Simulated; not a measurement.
**AcO in the hBN structure**

Level of theory: DFT, PBEsol, scalar-relativistic, no spin polarisation; plane waves to 600 eV with PAW datasets, Γ-centred 8×8×4 mesh, 0.05 eV Gaussian smearing. The datasets are the program's generated set soft_2.

```
Ac O
1.0
     4.14531    0.00000    0.00000
    -2.07265    3.58994    0.00000
     0.00000    0.00000    9.26070
Ac O
2 2
Direct
  0.33333 0.66667 0.25000
  0.66667 0.33333 0.75000
  0.33333 0.66667 0.75000
  0.66667 0.33333 0.25000
```

This is a trial structure made by placing the elements on a prototype's sites, so it needn't be the stable form.

At this volume the pressure is -2.2 GPa, so the search was stopped short, and this level's equilibrium lies at a smaller volume.

```yaml
Space_group: P6_3/mmc (No. 194)
Volume: 34.45 Å³/atom
```

(1) Estimate the f electrons (orthogonalised atomic orbitals) at this level of theory (PBEsol).

(2) Fill in the band gap (PBEsol).

Answers:

(1) Ac 0.45.

(2) zero (metallic).

A formal count (Ac³⁺, O²⁻) leaves 1 electron a formula unit beyond the anions' closed shells. It goes into the bands above the anion p states, which fits the metal found.

Spin–orbit coupling, which matters for such heavy elements, is left out.

Cost: the PBEsol single point behind this (4 atoms in its input) took 50 s of wall time on 4 threads (processor not recorded). The program was a development build.
